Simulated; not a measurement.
The relaxed structure here is a generated cell of Si2W: the first start was made by placing the elements on the sites of a structure type, and the end was not matched to a known phase here, so it may be hypothetical. Known forms of Si2W include space group No. 139.

One stationary structure of Si2W. All values below come from r2SCAN (plane waves to 500 eV, PAW, scalar-relativistic).

```xyz
6
Lattice="2.9229 0.0000 0.0000 -1.4614 2.5313 0.0000 0.0000 0.0000 11.6918" Properties=species:S:1:pos:R:3 pbc="T T T"
W      0.0000     0.0000     8.7688
W      0.0000     0.0000     2.9229
Si     1.4614     0.8438     0.9822
Si     0.0000     1.6875     6.8281
Si     0.0000     1.6875    10.7096
Si     1.4614     0.8438     4.8637
```

Task: Find the space group and the Wyckoff positions (tolerance 0.01 Å).

Result: Space group P6₃/mmc (No. 194); a = 2.923 Å, b = 2.923 Å, c = 11.692 Å, α = 90.00°, β = 90.00°, γ = 120.00°

| atom | site | symmetry | x | y | z |
|---|---|---|---|---|---|
| W | 2b | -6m2 | 0.0000 | 0.0000 | 0.2500 |
| Si | 4f | 3m. | 0.6667 | 0.3333 | 0.0840 |

Task: Give the shortest distances between elements (the closest pairs, up to four, under 3.6 Å).

Result: Si–W 2.57 Å; Si–Si 2.59 Å; W–W 2.92 Å.

```yaml
volume_per_atom: 14.42 Å³
band_gap: no gap (metallic)
Density of states at the Fermi level: about 0.42 states/eV/atom (0.05 eV Fermi–Dirac broadening, 18×18×4 k-mesh)
```

No spin polarisation in the result.

It was reached from a disturbed copy of a P6₃/mmc (No. 194) cell, against which it lies -0.29 eV/atom.
